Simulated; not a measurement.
Here is the system:

BAs:
```cif
data_As2B2
_chemical_formula_sum 'B2 As2'
_space_group_name_H-M_alt 'P63mc'
_space_group_IT_number 186
_space_group_name_Hall 'P 6c -2c'
_cell_length_a 3.32894
_cell_length_b 3.32894
_cell_length_c 5.51371
_cell_angle_alpha 90.000
_cell_angle_beta 90.000
_cell_angle_gamma 120.000
loop_
_atom_site_label
_atom_site_type_symbol
_atom_site_symmetry_multiplicity
_atom_site_Wyckoff_symbol
_atom_site_fract_x
_atom_site_fract_y
_atom_site_fract_z
_atom_site_occupancy
B1 B 2 b 0.33333 0.66667 0.37453 1
As1 As 2 b 0.33333 0.66667 0.00047 1
```

This is the LDA-relaxed structure.

### Question
All from the unnamed program at the LDA level (PAW), unless another level is named. Give the static dielectric constant ε0 (ions relaxed, cell fixed).

### Answer
9.44 (xx = yy), 10.2 (zz).

### Question
Next, the largest static χ(2) component?

### Answer
31 pm/V.

### Question
Next, the Born charges (a third of the trace)?

### Answer
B -0.56, As +0.56 e.

### Question
Predict the electronic dielectric constant ε∞ (DFPT).

### Answer
9.31 (xx = yy), 10.1 (zz).

Space group P6_3mc (wurtzite). The workflow started from a Materials Project entry (that database holds measured and hypothetical structures alike); the Crystallography Open Database copy checked does not list it. It is not the phase usual at ambient conditions (space group No. 216). The cell was relaxed with LDA under the symmetry of its start; phonons on a q-mesh show no instability. Scalar-relativistic: spin–orbit coupling is off unless named, which matters more the heavier the elements.

Potentials: the later of the program's two PAW sets.
